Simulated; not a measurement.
# Ca3PN (anti-perovskite): energy over volume and axial ratio

Ca$_{3}$PN (anti-perovskite)

```
Ca3PN
1.0
    4.69929     0.00000     0.00000
    0.00000     4.69929     0.00000
    0.00000     0.00000     4.69929
Ca P N
3 1 1
Direct
  0.50000   0.00000   0.50000
  0.00000   0.50000   0.50000
  0.50000   0.50000   0.00000
  0.00000   0.00000   0.00000
  0.50000   0.50000   0.50000
```

Grid over V/V₀ and (c/a)/(c/a)₀, subscript 0 meaning the relaxed cell; the conventional c axis lies along z; no internal relaxation.

These are r2SCAN (plane waves to 500 eV, PAW, scalar-relativistic) values and carry that method's errors. k mesh 7×7×7 (Γ-centred), Fermi-Dirac smearing 0.05 eV. The energy includes the smearing's −TS. Stress and pressure are positive under compression. Ca3PN was relaxed with its symmetry unable to fall. The zero of ΔE is the relaxed starting cell.

ΔE (meV/atom), with V/V₀ across and (c/a)/(c/a)₀ down:

| (c/a)/(c/a)₀ \ V/V₀ | 0.920 | 0.960 | 1.000 | 1.040 | 1.080 |
|---|---|---|---|---|---|
| 0.960 | 45.0 | 18.9 | 10.3 | 16.1 | 33.6 |
| 0.980 | 35.6 | 10.3 | 2.5 | 8.9 | 27.1 |
| 1.000 | 32.6 | 7.6 | 0.0 | 6.7 | 25.0 |
| 1.020 | 35.4 | 10.1 | 2.3 | 8.8 | 26.9 |
| 1.040 | 43.4 | 17.4 | 8.9 | 14.8 | 32.4 |

σxx (GPa), with V/V₀ across and (c/a)/(c/a)₀ down:

```
(c/a)/(c/a)₀ \ V/V₀  0.920  0.960  1.000  1.040  1.080
-------------------  -----  -----  -----  -----  -----
0.960                  4.4    1.0   -1.8   -4.1   -5.9
0.980                  5.6    2.0   -0.9   -3.3   -5.2
1.000                  6.8    3.0    0.0   -2.5   -4.5
1.020                  8.0    4.1    0.9   -1.7   -3.8
1.040                  9.2    5.2    1.9   -0.8   -3.1
```

What the scan shows:

Shear modulus C′ = (C11 − C12)/2 (fit, atoms clamped): 69 GPa
Lowest place on the grid: V/V₀ = 1.000, (c/a)/(c/a)₀ = 1.000 (0.0 meV/atom)
Highest place on the grid: V/V₀ = 0.920, (c/a)/(c/a)₀ = 0.960 (45.0 meV/atom)

(Under strain, the slope of the energy per volume gives the stress and its curvature an elastic modulus.)
